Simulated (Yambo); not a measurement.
Absorption of BN (space group P-6m2, No. 187) with and without the electron-hole interaction (Yambo, PBEsol bands; 12×12×4 mesh, 5 valence and 2 conduction bands, static screening with 21 bands and a 4 Ry block, scissor 1.64 eV, Tamm-Dancoff; field along x). Axes are Cartesian, with cell vectors (Å) (2.51, 0.00, 0.00), (-1.25, 2.17, 0.00), (0.00, 0.00, 6.59).

```csv
E (eV),"Im ε, BSE","Im ε, independent quasiparticles"
4.40,0.73,0.13
4.50,0.88,0.14
4.60,1.08,0.15
4.70,1.36,0.16
4.80,1.78,0.18
4.90,2.43,0.20
5.00,3.51,0.22
5.10,5.48,0.24
5.20,9.48,0.27
5.30,17.6,0.31
5.40,27.5,0.35
5.50,24.2,0.41
5.60,14.0,0.49
5.70,8.96,0.59
5.80,7.80,0.73
5.90,9.27,0.96
6.00,10.7,1.35
6.10,10.3,2.04
6.20,8.15,3.15
6.30,5.96,3.98
6.40,4.46,4.28
6.50,3.64,4.50
6.60,3.37,5.34
6.70,3.18,8.11
6.80,2.59,11.8
6.90,2.35,13.3
7.00,2.35,12.0
7.10,1.98,9.79
7.20,1.51,8.84
7.30,1.35,8.15
7.40,1.26,8.14
7.50,1.29,9.54
7.60,1.23,9.42
7.70,1.10,8.12
7.80,1.01,6.65
7.90,0.96,5.84
8.00,1.06,5.74
8.10,1.06,5.59
8.20,0.98,4.47
8.30,0.77,3.96
8.40,0.69,3.89
8.50,0.59,3.75
8.60,0.51,3.50
8.70,0.48,3.19
8.80,0.47,2.92
8.90,0.54,2.61
9.00,0.62,2.02
9.10,0.71,1.52
9.20,0.68,1.29
9.30,0.54,1.22
9.40,0.52,1.26
9.50,0.48,1.55
9.60,0.45,1.81
9.70,0.46,1.76
9.80,0.39,1.50
9.90,0.36,1.34
10.00,0.37,1.38
10.10,0.38,1.41
10.20,0.40,1.24
10.30,0.33,1.01
10.40,0.30,0.97
10.50,0.36,1.00
10.60,0.37,0.92
10.70,0.36,0.76
10.80,0.35,0.68
10.90,0.30,0.73
11.00,0.33,0.83
11.10,0.35,0.84
11.20,0.37,0.83
11.30,0.36,0.77
```

The scissor comes from a G0W0 run whose convergence isn't established. Broadening 0.15 eV. The band window holds all transitions up to 11.4 eV. Fine structure above the onset can come from the mesh.

Geometry relaxed with PBE+D3(BJ); primitive cell a = b = 2.505 Å, c = 6.589 Å, α = β = 90.00°, γ = 120.00°.

This is not the ordinary phase of the substance; no match was found in the copy of COD used, and its stability was not checked.
